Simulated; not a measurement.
The calculation used an electronic-structure code, DFT PBE, scalar-relativistic, plane waves, PAW. All cells share a 420 eV cutoff and Γ-centred k meshes spaced at most about 0.3 Å⁻¹ (about 0.25 or finer for metals, 2π included). No spin polarisation.

Energies over the elements count from the elements' standard structures at the same level, with no fitted energy shifts.

These are static total energies at zero pressure.

The competitors are the elements and 12 reference phases of this chemical system (from databases or known types, among them Ge2Mo, Ge3Mo5, GeMo3, Ti3Ge, Ti5Ge3, Ti5Ge4, Ti6Ge5, TiGe), relaxed at the same level; other known phases may be missing.

Problem. Propose a crystal containing Ti, Ge and Mo that lies within 0.1 eV/atom of the hull of database phases or under it, and is metallic.

Solution. TiGe₄Mo, space group P4/mmm (No. 123), at -0.218 eV/atom against the elements, with no gap on its mesh. Around Ti lie 10 Ge at 2.75–2.89 Å and 4 Ti at 3.34 Å; Ge on its first site is surrounded by 4 Ti at 2.75 Å, 5 Ge at 2.78–2.83 Å, 1 Mo at 2.83 Å and 4 Ge at 3.34 Å; around Ge on its second site lie 5 Ge at 2.72–2.78 Å, 4 Mo at 2.72 Å, 1 Ti at 2.89 Å and 4 Ge at 3.34 Å; around Mo lie 10 Ge at 2.72–2.83 Å and 4 Mo at 3.34 Å.

```
Ti Ge Mo
1.0
     3.33879    0.00000    0.00000
     0.00000    3.33879    0.00000
     0.00000    0.00000    8.49680
Ti Ge Mo
1 4 1
Direct
  0.50000 0.50000 0.50000
  0.00000 0.00000 0.66651
  0.50000 0.50000 0.15993
  0.00000 0.00000 0.33349
  0.50000 0.50000 0.84008
  0.00000 0.00000 0.00000
```

The lowest competing mixture:

```csv
phase,space group,source,share of atoms,ΔE_f (eV/atom)
Ge2Mo,Pnma (No. 62),COD,0.5000,-0.162
TiGe2,Fddd (No. 70),COD,0.5000,-0.424
```

The candidate lies 75 meV/atom above it. The candidate matches no cell in the subsets of the Crystallography Open Database and the Materials Project at hand. It is metastable at best. Checks: no imaginary mode on a 2×2×1 q mesh. The answer needn't be unique; the calculation gave this one.
